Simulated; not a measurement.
Consider the following.

RuC in space group P-6m2 (No. 187; Ru on 1a, C on 1f), a = 2.895 Å, b = 2.895 Å, c = 2.656 Å, α = 90.00°, β = 90.00°, γ = 120.00°.

This is the PBEsol-relaxed structure.

Question: All from PBEsol (plane waves, PAW), unless another level is named. Give the electronic character.

Answer: metallic (no gap).

Question: What about the density of states at the Fermi level?

Answer: 0.59 states/eV per atom (mean over ±0.08 eV).

Question: Next, the formation energy from the elements (no fitted shifts)?

Answer: 553 meV/atom.

Question: Predict the gap with spin–orbit coupling.

Answer: none (metallic).

The cell is a constructed one: a structure type filled with these elements; neither database checked (COD, Materials Project) lists it. Its standing as an ambient phase is unchecked. The cell was relaxed with PBEsol under the symmetry of its start; of distortions, only those at the zone centre were tested. The run is not spin-polarised. The references are the lowest solids computed at this level, not always the standard phases. Scalar-relativistic: spin–orbit coupling is off unless named, which matters more the heavier the elements.

Potentials: the earlier of the program's two PAW sets. The files were generated under PBE; for other functionals the program regenerates the frozen cores, and for LDA and PBEsol the local potential too.
